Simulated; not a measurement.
SiS2 (SiS2 type, space group Ibam): scan of one atom of the cell

Relaxed SiS2 (SiS2 type, space group Ibam):

```
CELL_PARAMETERS angstrom
     -3.00985     4.69651     2.77260
      3.00985    -4.69651     2.77260
      3.00985     4.69651    -2.77260
ATOMIC_POSITIONS crystal
  S  0.87942 0.80545 0.68487
  S  0.37942 0.69455 0.07397
  S  0.62058 0.30545 0.92603
  S  0.12058 0.19455 0.31513
  Si 0.75000 0.75000 0.00000
  Si 0.25000 0.25000 0.00000
```

In each cell atom 4 (S, nearest neighbour Si at 2.139 Å; its periodic images, 5.5 Å or more away, move with it) moves by s·(0.577, 0.577, 0.577) (along Cartesian [111]), the rest being held.

Method: PBEsol (plane waves to 420 eV, PAW, scalar-relativistic). k mesh 7×7×7 (Γ-centred), Fermi-Dirac smearing 0.05 eV. The energy includes the smearing's −TS. Compression counts positive. Left out: 1 of 11 points, with atoms too close for the PAW data. F∥ is the force on the atom along that direction. F⊥ is the part of the force across the line. SiS2 was relaxed with its symmetry unable to fall. The zero of ΔE is the undisplaced structure.

| s (Å) | ΔE (meV/cell) | F∥ (eV/Å) | |F⊥| (eV/Å) | P (GPa) |
|---|---|---|---|---|
| -0.512 | 4479 | 25.002 | 0.484 | 15.1 |
| -0.384 | 2049 | 13.859 | 0.578 | 9.1 |
| -0.256 | 752 | 6.955 | 0.660 | 4.9 |
| -0.128 | 157 | 2.670 | 0.411 | 2.0 |
| 0.000 | 0 | -0.001 | 0.000 | 0.0 |
| 0.128 | 115 | -1.672 | 0.456 | -1.4 |
| 0.256 | 401 | -2.714 | 0.877 | -2.4 |
| 0.384 | 793 | -3.349 | 1.219 | -3.1 |
| 0.512 | 1247 | -3.707 | 1.457 | -3.6 |
| 0.640 | 1734 | -3.869 | 1.585 | -3.8 |

Key numbers:

| Item | Result |
|---|---|
| Energy at s = 0.640 Å | 1734 meV/cell |
| Force along the line at s = -0.512 Å | 25.0 eV/Å |
| Symmetry of the curve | not even: the negative side lies higher at ±0.512 Å |
| Shape of the curve | a single well with its minimum at or next to zero displacement |
| Force constant k = d²E/ds² at s = 0 (finite differences) | 16.3 eV/Å² |
| Harmonic estimate at the end of the scan | ½ks² = 3341 meV/cell against the computed 1734 meV/cell, so the well is softer than harmonic there |

(A displaced cell: forces are minus the slopes of the energy, force constants its curvatures, and phonons follow from these.)
